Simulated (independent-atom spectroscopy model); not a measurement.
**X-ray reflectivity of TaN / InP**

Model calculation of the specular X-ray reflectivity by Parratt recursion with Névot-Croce roughness and Henke factors; no beam divergence or background; θ is the grazing angle of incidence, not 2θ. Photon energy 8047.8 eV; layers from the top.

```tsv
layer	density (g/cm³)	thickness (nm)	roughness of its top (nm)
TaN	12.91	13.8	0.7
InP	4.81	substrate	0.4
```

(θ (°), log₁₀ R): (0.100, -0.02), (0.150, -0.02), (0.200, -0.03), (0.250, -0.04), (0.300, -0.06), (0.350, -0.08), (0.400, -0.13), (0.450, -0.26), (0.500, -0.65), (0.550, -1.65), (0.600, -1.42), (0.650, -1.33), (0.700, -1.62), (0.750, -2.30), (0.800, -2.86), (0.850, -2.28), (0.900, -2.16), (0.950, -2.32), (1.000, -2.78), (1.050, -3.87), (1.100, -3.39), (1.150, -2.94), (1.200, -2.88), (1.250, -3.08), (1.300, -3.59), (1.350, -5.30), (1.400, -4.05), (1.450, -3.59), (1.500, -3.52), (1.550, -3.70), (1.600, -4.16), (1.650, -5.33), (1.700, -4.72), (1.750, -4.22), (1.800, -4.12), (1.850, -4.25), (1.900, -4.61), (1.950, -5.26), (2.000, -5.24), (2.050, -4.82)

The reflectivity stays below one half from 0.5° on. Away from its ends the grid shows 6 minima deeper than 0.02 in log₁₀ R, and log₁₀ R is -4.8 at 2.05°.
